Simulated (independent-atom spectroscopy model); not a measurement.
**Angle-resolved photoemission from 0.71 nm In on Si**

Calculated: angle-resolved photoelectron peak ratio of a uniform film on a substrate, with effective attenuation lengths from TPP-2M inelastic mean free paths (nominal band gaps) corrected for elastic scattering by the single-scattering albedo, Dirac-Hartree-Slater cross sections, magic-angle geometry in the dipole approximation. Angles are from the surface normal. Film In (6.93 g/cm³) on Si (2.33 g/cm³), photon energy 1486.7 eV, peaks In 3d5/2 (film) and Si 2s (substrate).

Attenuation lengths: 2.00 nm for the film peak in the film, 2.47 nm for the substrate peak in the film and 2.75 nm in the substrate.

The ratio is R = R∞·[1 − exp(−d/(L_f cos θ))]/exp(−d/(L_s cos θ)), with L_f and L_s the first two lengths and R∞ = 7.253 the ratio of the bulk signals, which holds the third.

```csv
emission angle (°),film/substrate ratio
0,2.89
10,2.94
20,3.10
30,3.40
40,3.91
45,4.29
50,4.81
55,5.52
```
